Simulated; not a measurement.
Ag:
```
Ag
1.0
    0.00000     3.02060     3.02060
    3.02060     0.00000     3.02060
    3.02060     3.02060     0.00000
Ag
2
Direct
  0.00000   0.00000   0.00000
  0.25000   0.25000   0.25000
```

Relaxed with PBEsol. Special points in fractions of this cell's reciprocal vectors: Γ (0.000, 0.000, 0.000); X (0.500, 0.000, 0.500); U (0.625, 0.250, 0.625); K (0.375, 0.375, 0.750); L (0.500, 0.500, 0.500); W (0.500, 0.250, 0.750).

**Question.** List the band energies nearest the Fermi level at these points for PBEsol (plane waves, PAW).

**Answer.** In eV from the Fermi level; about four levels below and three above (degenerate sets whole), none deeper than 8.9 eV; … stands for higher levels left out; points with the same levels are listed once.

```csv
k,below,above
Γ,-3.25 -3.25 -3.25 -2.58 -2.58,9.00 9.00 9.00
X,-3.57 -3.57 -2.52 -2.52,0.14 0.14 3.51 3.51
U,-3.64 -3.49 -2.48 -2.36,0.04 0.58 1.69
L,-2.64 -2.64 -0.84 -0.80,6.43 6.43 …
W,-3.62 -3.62 -2.37 -2.37,0.50 0.50 2.28 2.28
```

Space group Fd-3m (diamond). The start of the workflow was typed in or built on a structure type; neither database checked (COD, Materials Project) lists it. It is not the phase usual at ambient conditions (space group No. 225). The cell was relaxed with PBEsol under the symmetry of its start. At this level the phase is mechanically unstable. No spin polarisation was allowed. Spin–orbit coupling is left out wherever it is not named.

Potentials: the earlier of the program's two PAW sets. The files were generated under PBE; for other functionals the program regenerates the frozen cores, and for LDA and PBEsol the local potential too.
